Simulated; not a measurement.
Mo2CCl2:
```xyz
5
Lattice="3.1104 0.0000 0.0000 -1.5552 2.6937 0.0000 0.0000 0.0000 38.0000" Properties=species:S:1:pos:R:3 pbc="T T F"
Cl     0.0000     0.0000    15.9909
Mo     1.5552     0.8979    17.8454
C      0.0000     0.0000    19.0000
Mo     0.0000     1.7958    20.1546
Cl     0.0000     0.0000    22.0091
```
Free-standing layer in the xy plane with vacuum along z and no interaction between images.

Relaxed with r²SCAN+D4.

Problem. Decompose the optical modes at Γ and say which are infrared and Raman allowed.

Solution. Point group -3m: 2A1g + 2A2u + 2Eg + 2Eu. Infrared: A2u, Eu. Raman: A1g, Eg.

Problem. Assign frequencies (DFPT, plane-wave PAW r²SCAN+D4).

Solution. Eg 118, Eu 136, Eg 173, A1g 212, A1g 313, A2u 315, Eu 499, A2u 585 cm⁻¹.

Space group P-3m1 (M2XT2 MXene (hcp sites)-type). The layer was typed in or built on a layer type; whether it exists free-standing was not checked. The cell was relaxed with r²SCAN+D4 under the symmetry of its start; whether a distortion lowers the energy is not shown. No spin polarisation was allowed. As this level gives no gap, phonon frequencies hold no LO–TO term and depend on the k-mesh and smearing (Fermi–Dirac, 0.1 eV here).

Potentials: the later of the program's two PAW sets.
